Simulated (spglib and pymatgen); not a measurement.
A powder of BaHCl is tetragonal.

Simulated powder pattern, Cu Kα, λ = 1.54184 Å (kinematic, ideal powder, no thermal factors, no anomalous dispersion; the 18 strongest lines at most, above 1 %, up to 2θ = 90°):

```
2θ (°)  I/Imax (%)
------  ----------
23.55          100
24.49           39
28.55           94
31.87           51
37.96           51
40.82           36
42.55           23
47.66           32
48.18           24
52.70           23
54.60           20
59.10           12
60.43           16
64.94          9.9
66.92           15
70.37           18
72.42           15
79.22          7.5
```

### Question
What lattice and cell parameters give these lines?

### Answer
Centring P, a = 4.4215 Å, b = 4.4215 Å, c = 7.2685 Å, α = 90.00°, β = 90.00°, γ = 90.00°. Lines: 23.55° (101), 24.49° (002), 28.55° (110), 31.87° (102), 37.96° (112), 40.82° (200), 42.55° (103), 47.66° (211), 48.18° (202), 52.70° (212), 54.60° (104), 59.10° (220), 60.43° (213), 64.94° (222), 66.92° (310), 70.37° (214), 72.42° (312), 79.22° (321). The structure behind the pattern has space group P4/nmm, origin choice 1 (No. 129); the lines alone need not fix it.

Structure: Materials Project mp-23861, relaxed with DFT. By spglib and pymatgen, symprec 0.01 Å.
